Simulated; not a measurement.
TaC:
Space group Fm-3m (No. 225); a = b = c = 4.462 Å, α = β = γ = 90.00°

```csv
atom,site,symmetry,x,y,z
Ta,4a,m-3m,0.0000,0.0000,0.0000
C,4b,m-3m,0.5000,0.5000,0.5000
```
(The calculation used a cell of 2 atoms; values per cell refer to that cell.)

Relaxed with r²SCAN.

Problem. Decompose the optical modes at the zone centre into irreducible representations, and say which are infrared and Raman allowed.

Solution. Point group m-3m: Γ_opt = T1u. Infrared: T1u. Raman: none.

Problem. Assign frequencies (DFPT, r²SCAN in a plane-wave PAW code).

Solution. T1u 540 cm⁻¹.

The cell was relaxed with r²SCAN under the symmetry of its start. No spin polarisation was allowed. As this level gives no gap, phonon frequencies hold no LO–TO term and depend on the k-mesh and smearing (Fermi–Dirac, 0.1 eV here). Scalar-relativistic: spin–orbit coupling is off unless named, which matters more the heavier the elements.

Potentials: the earlier of the program's two PAW sets. The files were generated under PBE; for other functionals the program regenerates the frozen cores, and for LDA and PBEsol the local potential too.
